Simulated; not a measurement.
TaNO in space group P2_1/c (No. 14; Ta on 4e, N on 4e, O on 4e), the unnamed program at the PBEsol level (PAW). The conduction-band minimum lies at Y2, with 1 equivalent valley. Second derivatives d²E/dk² of the lowest band at one valley (eV·Å²), along Cartesian directions:

```
direction  d²E/dk²
---------  -------
[100]        7.106
[010]        8.577
[001]        13.19
[110]        7.835
[101]        8.860
[011]        10.88
```

Find the principal effective masses, the density-of-states mass and the conductivity mass.

Off-diagonal terms follow from H_xy = H[110] − (H_xx + H_yy)/2, and m*/mₑ = 7.620 eV·Å² over each eigenvalue: 0.57, 0.89, 1.1. One valley's DOS mass (m₁m₂m₃)^(1/3) = 0.82, conductivity mass 3/(Σ 1/mᵢ) = 0.79 mₑ.

What effective density of states Nc follows at 300 K for parabolic valleys?

Nc = 2.509e19 × 1 × (0.82)^(3/2) ≈ 1.9e19 cm⁻³.

The workflow started from a Materials Project entry (that database holds measured and hypothetical structures alike); the Crystallography Open Database files this formula in space group No. 14, but the cells were not matched. Its standing as an ambient phase is unchecked. The PBEsol relaxation kept the symmetry of its start; whether a distortion lowers the energy is not shown. No spin polarisation was allowed. Spin–orbit coupling is left out wherever it is not named.

Potentials: the later of the program's two PAW sets.

Edges and masses are those of Kohn–Sham bands, whose gap is no quasiparticle gap.
